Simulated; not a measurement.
SiO$_{2}$ (space group R32)

```
CELL_PARAMETERS angstrom
      3.96209     2.28752     2.60648
     -3.96209     2.28752     2.60648
      0.00000    -4.57503     2.60648
ATOMIC_POSITIONS crystal
  Si 0.71536 0.28464 0.50000
  Si 0.50000 0.71536 0.28464
  Si 0.28464 0.50000 0.71536
  O  0.30903 0.69097 0.50000
  O  0.50000 0.30903 0.69097
  O  0.69097 0.50000 0.30903
  O  0.00000 0.33348 0.66652
  O  0.66652 0.00000 0.33348
  O  0.33348 0.66652 0.00000
```

The slice is a (-1 0 1 2) plane (indices of the conventional cell) through the point (0.333, 0.667, 0.000) (fractional), spanned by u = [100] and v = [0 1 -1] in vectors of this cell: u (5.27 Å) and v (7.92 Å, at 90° to u). It covers one period; positions are fractions (u, v).

Computed with LDA (plane waves to 420 eV, PAW, scalar-relativistic). k mesh 7×7×7. Near the nuclei the fields are pseudised (PAW); where an atom keeps semicore shells as valence, they peak there. SiO2 was relaxed with its symmetry unable to fall. This structure of SiO2 comes from the Materials Project and wasn't matched to a measured cell, so whether it has been observed is unchecked.

Three fields on this plane, each scaled to ten steps between its own extremes (0 low, 9 high; the total valence density on a logarithmic scale, the potential cut 8 eV below its top; x marks points blanked near nuclei; v = 0 in the bottom row):

Map A
```
|xxx0356788999999983xx|
|xx002456889999999860x|
|000013568999999998750|
|200013467899999998864|
|310012436799999998875|
|432222xxx479999998875|
|544430xxxx78999988876|
|655540xxxx67888888876|
|666641xxx046788888877|
|766541000014677888777|
|766420000000367777777|
|7653000xx000156777777|
|765200xxxx00046777777|
|765100xxxx00046787777|
|775200xxxx00047888877|
|8763000xxx00257888888|
|887520000000468898888|
|988642000004678999999|
|998765322346789999999|
|999887655567899999999|
|999988777778899999999|
|999988877888899999999|
|999998888888899999999|
|999998888888899999999|
|999988888888899999999|
|888888888888889998888|
|888888888888888888888|
|667788888888888888876|
|015677888888899988752|
|xx057778888899999860x|
|xxx1577788899999973xx|
|xxx0466788899999970xx|
```

Map B
```
|xxx8620000000001479xx|
|xx974100000000003689x|
|998521123321000014789|
|764212567763100001357|
|331136899986200000123|
|111368xxx997400000001|
|002589xxxx97400000000|
|002589xxxx96300000000|
|001479xxx985200000000|
|001368999863100000000|
|000136787531000000000|
|0001233xx211111100000|
|011111xxxx11222210000|
|122221xxxx12234321000|
|233322xxxx12344431001|
|3443222xxx22234431001|
|344321245421234420001|
|233211134311123310001|
|112110122110012200000|
|000000011100001000000|
|000000000000000000000|
|000000000000000000000|
|000000000000000000000|
|000000000000000000000|
|000000000000000000000|
|000000000000000000000|
|221100000000000001122|
|765321000000000013567|
|998742000000000025789|
|xx986310000000014799x|
|xxx9741000000001589xx|
|xxx9741000000001589xx|
```

Map C
```
|xxx9865443221234579xx|
|xx987665543322345789x|
|998876666544322346789|
|888777777665432345677|
|777778898875432234566|
|666789xxx976543233455|
|556789xxxx87543233445|
|456789xxxx87543233344|
|455789xxx987543333334|
|445678999876543333333|
|445678898876554433333|
|4456778xx776655444334|
|456677xxxx77665544444|
|556777xxxx77776654444|
|566777xxxx87776655445|
|6677788xxx87776655445|
|567777788877776654445|
|566677777776666554445|
|556666666666555543334|
|455555555555444433334|
|444444444444433322233|
|444443333333222222233|
|444433322222111112233|
|444333221111001112233|
|444433211000000112334|
|554433211000000123445|
|665543221000001234556|
|777654321000002345677|
|998765432100012346789|
|xx987543210011245789x|
|xxx9765432111234679xx|
|xxx9865432211234679xx|
```

Problem. Assign the maps to these fields: electron localisation function (ELF); valence electron density; electrostatic potential energy of an electron, from the cell's mean.

Solution. A is the electrostatic potential energy of an electron, from the cell's mean; B is the electron localisation function (ELF); C is the valence electron density.
